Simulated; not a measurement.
# Does relaxation matter for the field gradients of SiC with Sb replacing Si?

Start: a supercell of SiC (zinc blende type, F-43m) built from an entry of the Crystallography Open Database (COD), with all atoms left at the host's positions.

Space group F-43m (No. 216); a = 13.0740 Å.

```csv
site,Wyckoff,site symmetry,x,y,z
Sb,4a,-43m,0.0000,0.0000,0.0000
Si2,48h,..m,0.1667,0.0000,0.1667
Si5,16e,.3m,0.3333,0.8333,0.1667
Si9,16e,.3m,0.6667,0.6667,0.3333
Si15,24f,2.mm,0.5000,0.6667,0.5000
C28,16e,.3m,0.0833,0.9167,0.0833
C29,24g,2.mm,0.2500,0.9167,0.2500
C33,48h,..m,0.5833,0.7500,0.4167
C41,16e,.3m,0.4167,0.5833,0.4167
C54,4c,-43m,0.7500,0.2500,0.7500
```

One atom of each set is listed; the run and its k-mesh use a cell of 54 atoms with edges of 9.24, 9.24, 9.24 Å.

The numbers come from a DFT calculation (PBE, plane waves and PAW, scalar-relativistic, collinear spin, 420 eV cutoff, Γ-centred 3×3×3 k-points, Fermi–Dirac smearing 0.01 eV). Start moments as typed (μB): 1 on each Sb, none on the rest.

The largest force at the start is 5.3 eV/Å. Relaxing the ions at fixed cell moves them by 0.167 Å at most (atom 28, C) and 0.050 Å rms.

```csv
site,moved (Å),first shell before,first shell after,V_zz before (10²¹ V/m²),η before
Sb,0.000,4 C at 1.89 Å,4 C at 2.05 Å,0.00,–
Si2,0.045,4 C at 1.89 Å,4 C at 1.86–1.88 Å,0.81,0.09
Si5,0.004,4 C at 1.89 Å,4 C at 1.88 Å,-0.12,0.00
Si9,0.001,4 C at 1.89 Å,4 C at 1.89 Å,-0.19,0.00
Si15,0.005,4 C at 1.89 Å,4 C at 1.88–1.89 Å,0.15,0.95
C28,0.167,"1 Sb at 1.89 Å, 3 Si at 1.89 Å","3 Si at 1.88 Å, 1 Sb at 2.05 Å",0.89,0.00
C29,0.007,4 Si at 1.89 Å,4 Si at 1.86–1.88 Å,0.20,0.35
C33,0.002,4 Si at 1.89 Å,4 Si at 1.88–1.89 Å,0.16,0.89
C41,0.000,4 Si at 1.89 Å,4 Si at 1.88 Å,-0.026,0.00
```

(1) What are V_zz and η after the relaxation?

Answers

(1) 

```
site  V_zz after  η after  change of V_zz
  Sb        0.00        –            0.00
 Si2       -0.94     0.79               –
 Si5       -0.20     0.00           -0.08
 Si9       -0.22     0.00           -0.03
Si15        0.18     0.92           +0.03
 C28        1.99     0.00           +1.10
 C29       -0.38     0.27           -0.58
 C33      -0.095     0.25               –
 C41       0.006     0.00           +0.03
```

The largest change of V_zz along a kept axis is on C28, from 0.89 to 1.99. On C29 V_xx and V_yy change places (or their axes turn by over 50°), so the two values of η hide a larger change. V_zz changes sign on C29 (same axis). On Si2, C33 the largest principal value lies along another axis in the second run, so the two V_zz can't be compared directly. Other sites without a gradient aren't listed.

The defect repeats with the cell of 54 atoms, so it feels its images: sites between two images don't show the values beside a lone defect, and zeros or small values of η there can come from the images' arrangement. The defect cell has no gap above 0.1 eV on its mesh, so the values can hang on the smearing and the k-mesh. Without spin–orbit coupling (the program notes it for Sb) the gradients can shift by some per cent, and by up to a factor of two, as the program warns. The run lost most of its start moments on Sb; a state with other moments may lie lower.
Before: The cell keeps the host's lattice, where the PBE pressure is 8 GPa. The neighbours have not yet relaxed around the defect (largest force 5.3 eV/Å), so the values at and beside it are those of a strained start, not of the defect in a real crystal.
After: The relaxation keeps the site symmetry -43m of the start, so the impurity can't leave its site; a distortion that would localise the partly filled state isn't explored. The cell keeps the host's lattice, where the PBE pressure is 7 GPa.

Of two timed runs behind this (inputs of 54 atoms), the shorter took 6.3 min of wall time and the longer 8.6 min, on one thread of Arm Neoverse V1. Launch command: `dft run input.yaml --threads 1 --pin off --max-ram 3072MiB --backend cpu --events-out ev --progress --plain --runs-dir out`. The machines were shared, so the times are rough. The program was a development build.
